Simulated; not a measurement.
Si:
```
CELL_PARAMETERS angstrom
     -3.30164     3.30164     3.30164
      3.30164    -3.30164     3.30164
      3.30164     3.30164    -3.30164
ATOMIC_POSITIONS crystal
  Si 0.20430 0.20430 0.20430
  Si 0.50000 0.00000 0.29570
  Si 0.29570 0.50000 0.00000
  Si 0.00000 0.29570 0.50000
  Si 0.79570 0.79570 0.79570
  Si 0.50000 0.00000 0.70430
  Si 0.70430 0.50000 0.00000
  Si 0.00000 0.70430 0.50000
```

Relaxed with PBEsol. Special points in fractions of this cell's reciprocal vectors: Γ (0.000, 0.000, 0.000); H (0.500, -0.500, 0.500); N (0.000, 0.000, 0.500); P (0.250, 0.250, 0.250).

List the band energies nearest the Fermi level at these points for DFT-PBEsol with PAW potentials.

In eV from the Fermi level; about four levels below and three above (degenerate sets whole), none deeper than 8.9 eV; points with the same levels are listed once.

| k | below | above |
|---|---|---|
| Γ | -4.19 -4.19 -4.19 -1.47 -1.47 -0.83 | 1.68 1.68 1.68 |
| H | -2.65 -2.65 -2.65 -0.65 | 0.22 0.22 0.22 |
| N | -2.16 -2.16 -1.33 -1.33 | 0.33 0.33 2.00 2.00 |
| P | -3.15 -3.15 -3.15 -3.15 | 2.27 2.27 2.27 2.27 |

Space group Ia-3. The workflow started from an entry of the Crystallography Open Database (COD), which files this formula under 3 space groups. It is not the phase usual at ambient conditions (space group No. 227). Symmetry was held in the PBEsol relaxation; of distortions, only those at the zone centre were tested.

Potentials: the later of the program's two PAW sets.
